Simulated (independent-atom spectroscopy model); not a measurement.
**X-ray reflectivity of La₂O₃ / Sn / Ni / SiC / MgO**

Calculated: specular X-ray reflectivity by Parratt recursion with Névot-Croce roughness and Henke factors; no beam divergence or background; θ is the grazing angle of incidence, not 2θ. Photon energy 8047.8 eV; layers from the top.

| layer | density (g/cm³) | thickness (nm) | roughness of its top (nm) |
| --- | --- | --- | --- |
| La₂O₃ | 5.73 | 2.04 | 0.4 |
| Sn | 7.03 | 32.7 | 0.68 |
| Ni | 8.89 | 49.1 | 0.68 |
| SiC | 2.83 | 13.4 | 0.64 |
| MgO | 3.58 | substrate | 0.76 |

(θ (°), log₁₀ R): (0.060, -0.02), (0.070, -0.02), (0.080, -0.03), (0.090, -0.03), (0.100, -0.03), (0.110, -0.04), (0.120, -0.04), (0.130, -0.05), (0.140, -0.05), (0.150, -0.05), (0.160, -0.06), (0.170, -0.06), (0.180, -0.07), (0.190, -0.07), (0.200, -0.08), (0.210, -0.08), (0.220, -0.09), (0.230, -0.10), (0.240, -0.10), (0.250, -0.11), (0.260, -0.12), (0.270, -0.13), (0.280, -0.14), (0.290, -0.16), (0.300, -0.17), (0.310, -0.19), (0.320, -0.22), (0.330, -0.26), (0.340, -0.32), (0.350, -0.40), (0.360, -0.54), (0.370, -0.63), (0.380, -0.65), (0.390, -0.83), (0.400, -1.29), (0.410, -1.14), (0.420, -1.02), (0.430, -1.04), (0.440, -1.28), (0.450, -1.20)

The reflectivity stays below one half from 0.34° on. Away from its ends the grid shows 2 minima deeper than 0.02 in log₁₀ R, and log₁₀ R is -1.2 at 0.45°.
